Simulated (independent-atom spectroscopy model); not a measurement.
X-ray fluorescence of K₂AlFeB₂P₄H₂O₁₈

Material: K₂AlFeB₂P₄H₂O₁₈, density 2.846 g/cm³ (from a DFT-relaxed cell). Calculated with the Sherman equation for a thick sample under monochromatic light: primary fluorescence only, ideal detector. Only a fixed set of main lines is modelled (Kα, Kβ; from Sc Lℓ, Lη, Lα, Lβ1-4,6,15, Lγ1-3; from Gd Mα and Mβ, which are rough), and Siegbahn partners within 80 eV are merged at their weighted mean. Lines under 1 keV or 0.3 % are left out.

Conditions: 17.479 keV photons, incidence 60°, take-off 40° from the surface.

```
energy (keV)  assignment  relative intensity  depth (μm)
       2.010     P Kα1,2                 1.2         3.0
       3.313     K Kα1,2                 6.6         6.4
       3.590     K Kβ1,3                0.94         7.9
       6.400    Fe Kα1,2               100.0          24
       7.058    Fe Kβ1,3                17.3          31
```

The depth is the 1/e sampling depth of each line in this geometry.

No peak is listed for Al, B, H, O: its lines are not excited, lie outside the range or fall under the cut.
